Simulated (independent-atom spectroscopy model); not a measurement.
# X-ray reflectivity of C / Fe / Si

Model calculation of the specular X-ray reflectivity by Parratt recursion with Névot-Croce roughness and Henke factors; no beam divergence or background; θ is the grazing angle of incidence, not 2θ. Photon energy 17479.3 eV; layers from the top.

| layer | density (g/cm³) | thickness (nm) | roughness of its top (nm) |
| --- | --- | --- | --- |
| C | 2.11 | 3.26 | 0.39 |
| Fe | 7.82 | 9.65 | 0.51 |
| Si | 2.33 | substrate | 0.64 |

(θ (°), log₁₀ R): (0.080, -0.01), (0.110, -0.02), (0.140, -0.07), (0.170, -0.19), (0.200, -0.50), (0.230, -1.18), (0.260, -2.62), (0.290, -2.67), (0.320, -2.26), (0.350, -2.26), (0.380, -2.41), (0.410, -2.69), (0.440, -3.27), (0.470, -4.55), (0.500, -3.46), (0.530, -3.10), (0.560, -3.06), (0.590, -3.26), (0.620, -3.70), (0.650, -4.31), (0.680, -4.13), (0.710, -3.88), (0.740, -3.89), (0.770, -4.12), (0.800, -4.60), (0.830, -5.52), (0.860, -5.74), (0.890, -5.34), (0.920, -5.33), (0.950, -5.43), (0.980, -5.47), (1.010, -5.51), (1.040, -5.70), (1.070, -6.03), (1.100, -6.02), (1.130, -5.74), (1.160, -5.60), (1.190, -5.63), (1.220, -5.81), (1.250, -6.06)

The reflectivity stays below one half from 0.2° on. Away from its ends the grid shows 5 minima deeper than 0.02 in log₁₀ R, and log₁₀ R is -6.1 at 1.25°.
